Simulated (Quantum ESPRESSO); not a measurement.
```cif
data_Rb2Te
_chemical_formula_sum 'Rb2 Te1'
_space_group_name_H-M_alt 'P 1'
_space_group_IT_number 1
_cell_length_a 5.96067
_cell_length_b 5.96067
_cell_length_c 5.96067
_cell_angle_alpha 60.000
_cell_angle_beta 60.000
_cell_angle_gamma 60.000
loop_
_space_group_symop_operation_xyz
  'x, y, z'
loop_
_atom_site_label
_atom_site_type_symbol
_atom_site_fract_x
_atom_site_fract_y
_atom_site_fract_z
_atom_site_occupancy
Rb1 Rb 0.25000 0.25000 0.25000 1
Rb2 Rb 0.75000 0.75000 0.75000 1
Te1 Te 0.00000 0.00000 0.00000 1
```

Cell and atoms were relaxed with PBEsol from Materials Project entry mp-441, within its symmetry.

Problem. What does PBE (Quantum ESPRESSO, PseudoDojo norm-conserving, 82 Ry, no spin-orbit coupling) give for the electronic structure near the Fermi level?

Solution. The PBE gap is indirect, 1.99 eV, from X to Γ; the smallest direct gap is 2.23 eV. Another valence extremum on the path lies within 0.02 eV, too close to call. Without spin-orbit coupling, band edges of such heavy elements can be off by tenths of an eV.

The structure is a Materials Project entry; no match was found in the copy of COD used, and its stability was not checked.
